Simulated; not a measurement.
Input:

Input:
```yaml
crystal:
  lattice:
    - [0.0, 2.9500367467, 2.9500367467]
    - [2.9500367467, 0.0, 2.9500367467]
    - [2.9500367467, 2.9500367467, 0.0]
  atoms:
    - { symbol: Ag, position: [0.0, 0.0, 0.0] }
    - { symbol: I, position: [0.5, 0.5, 0.5] }
kpoints:
  mp_grid: { grid: [8, 8, 8] }
hamiltonian:
  xc: lda
  pseudopotentials: { paw: { folder: ./paw }, kind: paw }
scf:
  occupations: { method: fixed }
phonons:
  method: dfpt
  response_accuracy: low
  eigenvectors: true
  rigid_motions: translations
  dielectric: true
```

Output (shortened):

```
Pseudopotential: Ag, paw, valence charge 19
Pseudopotential: I, paw, valence charge 17
Functional definition: SPW92
Crystal: 2 atoms, lattice volume = 51.347 Å³
Basis set: ecut = 420 eV, 965 PW (Γ), exchange–correlation on 60×60×60 points (8 copies of the dense FFT grid, shifted against one another)
Bands: 22, of which v1, the nominal top of the filled ones, is band 18 counted from 1 (17 counted from 0)
Symmetry: 48 space group operations
k-points: 59 of 512 (irreducible under 8 space group operations, time reversal used)
SCF iter   1: F=—  HF=-14815.004901 eV  |F-HF|=—  |Δ(HF+E_count)|=         —  Δρ=4.83e-2  dr2=1.88e0  ethr=3.10e-3  ⟨swp⟩=4.9  Hψ=4880  notcnv=0  defer=113
WARN: iter 1: σ=0 fill of 18 bands saw a band overlap (occupied 11.1194 eV > unoccupied 10.7769 eV) — on an unconverged iterate often a transient of an (band_overlap_at_count)
preconditioner: auto → none
SCF iter   2: F=—  HF=-14814.497442 eV  |F-HF|=—  |Δ(HF+E_count)|=   5.07e-1  Δρ=3.18e-2  dr2=5.31e-1  ethr=3.10e-3  ⟨swp⟩=3.4  Hψ=3267  notcnv=0  defer=105
SCF iter   3: F=—  HF=-14814.357603 eV  |F-HF|=—  |Δ(HF+E_count)|=   1.40e-1  Δρ=3.77e-3  dr2=5.31e-3  ethr=1.48e-3  ⟨swp⟩=2.8  Hψ=2380  notcnv=0  defer=108
SCF iter   4: F=—  HF=-14814.361904 eV  |F-HF|=—  |Δ(HF+E_count)|=   4.30e-3  Δρ=1.96e-3  dr2=1.25e-3  ethr=1.48e-5  ⟨swp⟩=2.9  Hψ=2148  notcnv=0  defer=117
SCF iter   5: F=—  HF=-14814.363701 eV  |F-HF|=—  |Δ(HF+E_count)|=   1.80e-3  Δρ=1.74e-4  dr2=1.27e-5  ethr=3.46e-6  ⟨swp⟩=2.0  Hψ=2456  notcnv=0  defer=116
SCF iter   6: F=—  HF=-14814.363707 eV  |F-HF|=—  |Δ(HF+E_count)|=   6.23e-6  Δρ=2.74e-5  dr2=2.28e-7  ethr=3.52e-8  ⟨swp⟩=2.0  Hψ=2114  notcnv=0  defer=114
SCF iter   7: F=—  HF=-14814.363711 eV  |F-HF|=—  |Δ(HF+E_count)|=   3.41e-6  Δρ=5.33e-6  dr2=7.94e-9  ethr=6.34e-10  ⟨swp⟩=2.0  Hψ=2360  notcnv=0  defer=115
SCF iter   8: F=—  HF=-14814.363711 eV  |F-HF|=—  |Δ(HF+E_count)|=   5.66e-9  Δρ=4.59e-7  dr2=1.02e-10  ethr=2.21e-11  ⟨swp⟩=2.0  Hψ=2325  notcnv=0  defer=116
SCF iter   9: F=-14814.363711 eV  HF=-14814.363711 eV  |F-HF|=3.64e-12  |Δ(HF+E_count)|=  5.09e-11  Δρ=2.60e-8  dr2=3.10e-13  ethr=1.00e-12  ⟨swp⟩=11.4  Hψ=8513  notcnv=0
SCF 1 converged in 9 iterations: F = -14814.363711 eV  dr2 = 3.10e-13
NSCF: frozen V_eff on 59 k-points
NSCF: frozen V_eff on 59 k-points
NSCF: frozen V_eff on 30 k-points
DFPT response loops at Γ: preconditioner auto → Resta (q_TF=auto, 2.572 Å⁻¹)  ε∞=19.4 (no band partly filled) …
── the response to a field inside a basis, on 8×8×8 k-points: an SCF that follows is theirs, and a resumed run solves both again ──
Crystal: 2 atoms, lattice volume = 51.347 Å³
Bands: 19, of which v1, the nominal top of the filled ones, is band 18 counted from 1 (17 counted from 0)
k-points: 60 of 512 (irreducible under 12 space group operations)
SCF iter   1: F=—  HF=-14814.355674 eV  |F-HF|=—  |Δ(HF+E_count)|=         —  Δρ=2.35e-4  dr2=4.43e-6  ethr=1.00e-1
preconditioner: auto → none
SCF iter   2: F=—  HF=-14814.355676 eV  |F-HF|=—  |Δ(HF+E_count)|=   2.19e-6  Δρ=1.16e-4  dr2=1.04e-6  ethr=1.23e-8
SCF iter   3: F=—  HF=-14814.355677 eV  |F-HF|=—  |Δ(HF+E_count)|=   1.13e-6  Δρ=3.88e-5  dr2=4.67e-7  ethr=2.89e-9
SCF iter   4: F=-14814.355677 eV  HF=-14814.355677 eV  |F-HF|=2.69e-8  |Δ(HF+E_count)|=   9.61e-8  Δρ=9.93e-6  dr2=3.76e-8  ethr=1.30e-9
SCF 1 converged in 4 iterations: F = -14814.355677 eV  dr2 = 3.76e-8
DFPT response loops at Γ: preconditioner auto → none (the input reference at scf.mixing.eps_inf says where Resta's filter doesn't serve); β = 0.50 …
WARN: field response: ε∞ stands inside a basis, on 8×8×8 points …
SCF converged after 9 iterations
Free energy (F): -14814.363711 eV
Harris-Foulkes:  -14814.363711 eV  (|F-HF|=3.64e-12)
Internal energy: -14814.363711 eV  (E = F + TS)
E sigma→0 (E₀):  -14814.363711 eV
Fermi energy:    10.970461 eV
--- Per-component energies (eV) ---
  E_band       = -645.150045
  E_kinetic    = 629.959168
  E_local      = -4499.133405  (includes V_loc(G=0)·N_el)
  E_nonlocal   = 161.519964
  E_hartree    = 2105.109412
  E_xc         = -265.208859
  E_vxc        = -311.902674  (∫ρ·V_xc dr)
  E_paw        = -8452.395779  (= ΣΔE_a)
  E_vpaw       = -835.809746  (= ΣTr[D̂ρ^β])
  E_aug_tail   = -0.002134  (compensation charges beyond the density's cutoff)
  E_ewald      = -4495.718075
  E_core_change = 1.505998  (= ΣΔE_core)
  E_smearing   =  0.000000  (= −TS)
  E_closure    =  0.000000  (closes the sum)
  Σ components = -14814.363711   (vs F -14814.363711, Δ=0.00e0)
  [band-id]    e_kinetic+e_local+e_nonlocal+2·e_hartree+e_vxc+e_vpaw+e_augmentation_tail = -645.150003   (vs E_band -645.150045, Δ=4.17e-5)
--- Band table (eV; the first three rows and the last of 59) ---
  k-point 0: bands = ["-79.9274", "-43.4965", "-43.4965", "-43.4965", "-34.1277", "-34.1277", "-34.1248", "-34.1248", "-34.1248", "-2.8071", "7.1779", "7.1779", "7.2252", "7.2252", "7.2252", "9.3140", "9.3140", "9.3140", "11.8569", "19.0885", "19.0885", "19.0885"]
  k-point 1: bands = ["-79.9274", "-43.4967", "-43.4966", "-43.4966", "-34.1277", "-34.1277", "-34.1248", "-34.1247", "-34.1247", "-2.7073", "6.9580", "6.9580", "7.0732", "7.2603", "7.2603", "8.5234", "9.6103", "9.6103", "12.8322", "17.8079", "18.6782", "18.6782"]
  k-point 2: bands = ["-79.9274", "-43.4971", "-43.4967", "-43.4967", "-34.1275", "-34.1275", "-34.1247", "-34.1245", "-34.1245", "-2.4458", "6.2871", "6.5546", "6.5546", "7.3588", "7.3588", "7.9295", "10.2058", "10.2058", "13.9945", "16.9445", "17.3842", "17.3842"]
  k-point 58: bands = ["-79.9274", "-43.4973", "-43.4973", "-43.4971", "-34.1278", "-34.1272", "-34.1244", "-34.1244", "-34.1238", "-1.8942", "6.1204", "6.4107", "6.4107", "7.6159", "7.7572", "7.9235", "7.9235", "8.5327", "14.0900", "16.7231", "17.8490", "17.8490"]
--- Phonons (Γ-DFPT): 2 representative perturbations + reference, on 59 of 512 k-points (Σ response iterations 6) ---
  ASR residual: 3.646e-4 → 0.000e0 eV/Å²; symmetrization residual: 2.459e-4 eV/Å²
  ASR residual per site (eV/Å²): 3.65e-4 3.46e-4
  Γ frequencies (cm⁻¹): 0.00 0.00 0.00 74.24 74.24 74.24
  ε∞ (high-frequency dielectric tensor):
        8.752795     0.000000     0.000000
        0.000000     8.752795     0.000000
        0.000000     0.000000     8.752795
  ε⁰ (static dielectric tensor: ions relaxed, cell fixed):
       16.939635     0.000000     0.000000
        0.000000    16.939635     0.000000
        0.000000     0.000000    16.939635
  ε⁰ − ε∞ (ionic part):
        8.186840     0.000000     0.000000
        0.000000     8.186840     0.000000
        0.000000     0.000000     8.186840
  softest optical mode at Γ: 74.24 cm⁻¹; the repairs (sum rule, projections) moved no ω² at Γ by more than (2.15 cm⁻¹)²
  Born effective charges Z* (e; rows j = field, columns β = displacement):
    site 0:
         1.65696    0.00000    0.00000
         0.00000    1.65696    0.00000
         0.00000    0.00000    1.65696
    site 1:
        -1.65696    0.00000    0.00000
         0.00000   -1.65696    0.00000
         0.00000    0.00000   -1.65696
  Z* charge neutrality: 1.841e-4 e pre-enforcement
  solved inside a basis spanned on kpoints, on 8×8×8 k-points, its susceptibility summed on 12×12×12: ε∞ is read to err by 2.4e-2, Z* by 2.0e-2 e (field_mesh …
  optical modes at Γ without the LO–TO term, one row a degenerate level:
      ω (cm⁻¹)  modes    IR ((D/Å)²/amu)
         74.24      3             3.2590
  optical modes at Γ + LO–TO along q̂ = [1.0000, 0.0000, 0.0000]:
      ω (cm⁻¹)  modes    IR ((D/Å)²/amu)
         74.24      2             2.1727
        103.28      1             1.0863
  optical modes at Γ + LO–TO along q̂ = [0.0000, 1.0000, 0.0000]:
      ω (cm⁻¹)  modes    IR ((D/Å)²/amu)
         74.24      2             2.1727
        103.28      1             1.0863
  optical modes at Γ + LO–TO along q̂ = [0.0000, 0.0000, 1.0000]:
      ω (cm⁻¹)  modes    IR ((D/Å)²/amu)
         74.24      2             2.1727
        103.28      1             1.0863
```

Cost: very roughly 2.1 core-minutes on shared cores.

Space group Fm-3m (rock salt). This is a known high-pressure phase of the composition, computed here at zero pressure and temperature. The LDA relaxation kept the symmetry of its start; phonons show weakly imaginary modes. The run is not spin-polarised. Scalar-relativistic: spin–orbit coupling is off unless named, which matters more the heavier the elements.

Potentials: the earlier of the program's two PAW sets. The files were generated under PBE; for other functionals the program regenerates the frozen cores, and for LDA and PBEsol the local potential too.

The program is a plane-wave DFT code.
